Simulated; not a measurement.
CdIn₂S₄:
```xyz
14
Lattice="0.0000 5.4247 5.4247 5.4247 0.0000 5.4247 5.4247 5.4247 0.0000" Properties=species:S:1:pos:R:3 pbc="T T T"
Cd     5.4247     5.4247     5.4247
Cd     8.1370     8.1370     8.1370
In     1.3562     1.3562     1.3562
In     1.3562     4.0685     4.0685
In     4.0685     4.0685     1.3562
In     4.0685     1.3562     4.0685
S      9.5938     9.5938     9.5938
S      3.9679     6.8815     6.8815
S      6.6802     6.6802     9.5938
S      6.8815     3.9679     6.8815
S      9.5938     6.6802     6.6802
S      3.9679     3.9679     3.9679
S      6.6802     9.5938     6.6802
S      6.8815     6.8815     3.9679
```

Relaxed with PBEsol. Special points in fractions of this cell's reciprocal vectors: Γ (0.000, 0.000, 0.000); X (0.500, 0.000, 0.500); U (0.625, 0.250, 0.625); K (0.375, 0.375, 0.750); L (0.500, 0.500, 0.500); W (0.500, 0.250, 0.750).

Task: List the band energies nearest the valence-band maximum at these points for PBEsol with spin–orbit coupling (plane waves, PAW).

Result: In eV from the valence-band maximum; about four levels below and three above (degenerate sets whole), none deeper than 8.9 eV; points with the same levels are listed once.

| k | below | above |
|---|---|---|
| Γ | -0.11 -0.11 -0.11 -0.11 | 1.18 1.18 1.88 1.88 |
| X | -0.14 -0.14 -0.14 -0.14 | 3.26 3.26 3.26 3.26 |
| U | -0.34 -0.34 -0.03 -0.03 | 3.22 3.22 3.40 3.40 |
| L | -0.07 -0.07 -0.04 -0.04 | 2.84 2.84 2.98 2.98 |
| W | -0.24 -0.24 -0.23 -0.23 | 3.38 3.38 3.40 3.40 |

Space group Fd-3m (spinel). The cell was relaxed with PBEsol under the symmetry of its start.

Potentials: the later of the program's two PAW sets.
